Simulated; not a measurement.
SnTe (nearly rock salt, space group No. 160) under volume change, LDA in a plane-wave PAW code, shape and atoms relaxed at each volume.

```tsv
V (Å³/atom)	E − E(relaxed) (meV/atom)	P (GPa)
27.599	45.2	5.84
28.509	18.7	3.55
29.419	4.2	1.61
30.329	0.0	-0.01
31.239	4.1	-1.36
32.149	14.4	-2.23
33.058	29.2	-2.95
```

Task: What does a third-order Birch–Murnaghan fit give for V₀, B₀ and B′?

Result: V₀ = 30.33 Å³/atom, B₀ = 46.2 GPa, B′ = 6.5. These are effective values, not those of one phase: under compression the atoms sit almost exactly at rock-salt positions, while on expansion they move off centre and the cell stretches along its threefold axis, which softens the expanded side of the curve.

Space group R3m (nearly rock salt). The cell lies within 0.15 Å of space group Fm-3m (rock salt), so the lower symmetry may be a remainder of the relaxation. The cell was relaxed with LDA under the symmetry of its start; of distortions, only those at the zone centre were tested. Scalar-relativistic: spin–orbit coupling is off unless named, which matters more the heavier the elements.

Potentials: the later of the program's two PAW sets.
